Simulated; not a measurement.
AlCo (CsCl type, Pm-3m) at seven volumes, plane-wave PAW r²SCAN, scaled uniformly. One row is withheld.

```json
[
 {"V (Å³/atom)": "10.237", "P (GPa)": "?"},
 {"V (Å³/atom)": "10.574", "P (GPa)": "13.74"},
 {"V (Å³/atom)": "10.912", "P (GPa)": "6.22"},
 {"V (Å³/atom)": "11.249", "P (GPa)": "0.00"},
 {"V (Å³/atom)": "11.587", "P (GPa)": "-5.45"},
 {"V (Å³/atom)": "11.924", "P (GPa)": "-10.09"},
 {"V (Å³/atom)": "12.262", "P (GPa)": "-13.73"}
]
```

Task: Fit the shown pressures and predict the withheld one.

Result: P = (3/2)B₀(x^(7/2) − x^(5/2))[1 + (3/4)(B′ − 4)(x − 1)] with x = (V₀/V)^(2/3). Least squares on the six rows gives V₀ = 11.244 Å³/atom, B₀ = 194 GPa, B′ = 4.60. At V = 10.237, x = 1.0645 and P = 22.60 GPa. The run itself gave 22.54 GPa.

The r²SCAN relaxation kept the symmetry of its start. The runs started from ferromagnetic moments, the only order tried. The total moment vanishes at the three smallest volumes, the withheld one included, and is 0.11 to 0.19 μB per cell at the three largest, so the fit joins nonmagnetic and weakly ferromagnetic states. The cell computed holds one magnetic atom, so no antiferromagnetic order was within reach. Other orbital occupations within this spin state were not tried.

Potentials: the earlier of the program's two PAW sets.
